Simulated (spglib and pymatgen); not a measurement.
**TePb in Pnma**

```cif
data_Pb4Te4
_chemical_formula_sum 'Te4 Pb4'
_space_group_name_H-M_alt 'Pnma'
_space_group_IT_number 62
_space_group_name_Hall '-P 2ac 2n'
_cell_length_a 13.93415
_cell_length_b 4.65669
_cell_length_c 4.58752
_cell_angle_alpha 90.000
_cell_angle_beta 90.000
_cell_angle_gamma 90.000
loop_
_atom_site_label
_atom_site_type_symbol
_atom_site_symmetry_multiplicity
_atom_site_Wyckoff_symbol
_atom_site_fract_x
_atom_site_fract_y
_atom_site_fract_z
_atom_site_occupancy
Te1 Te 4 c 0.37030 0.25000 0.05818 1
Pb1 Pb 4 c 0.15212 0.25000 0.06640 1
```

Problem. What layers does a cut along (100) meet, and what is the surface unit cell?

Solution. Surface mesh 4.588 Å × 4.657 Å, angle 90.0°, area 21.36 Å². The stacking repeats (up to a lateral shift) every 13.934 Å. Layers (atoms within 0.1 Å grouped), per mesh:

```tsv
layer	height (Å)	atoms	gap to next (Å)
1	0.00	Te	0.31
2	0.31	Pb	2.73
3	3.04	Pb	0.31
4	3.35	Te	3.61
5	6.97	Te	0.31
6	7.28	Pb	2.73
7	10.01	Pb	0.31
8	10.32	Te	3.61
```

The structure is the DFT-relaxed one (GGA, GGA+U or r2SCAN) of Materials Project entry mp-1079574. (spglib and pymatgen; tolerance 0.01 Å.)
